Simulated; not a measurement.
According to plane-wave PAW PBE, InPt3 in the Cu3Au type structure (Pm-3m) relaxes to a = 4.049 Å. In has 12 nearest neighbours from 2.86 Å (cuboctahedral); Pt has 12 nearest neighbours from 2.86 Å (cuboctahedral). Its formation energy from the elements is -0.36 eV/atom, with no fitted shifts.

Electronic character: metallic (no gap).

The first step of the workflow began from a Materials Project structure, measured or hypothetical; the Crystallography Open Database files this formula in space group No. 221, but the cells were not matched. Its standing as an ambient phase is unchecked. The cell was relaxed with PBE under the symmetry of its start; its stability against distortions is not shown here. No spin polarisation was allowed. The references are the lowest solids computed at this level, not always the standard phases. Spin–orbit coupling is left out wherever it is not named.

Potentials: the earlier of the program's two PAW sets.
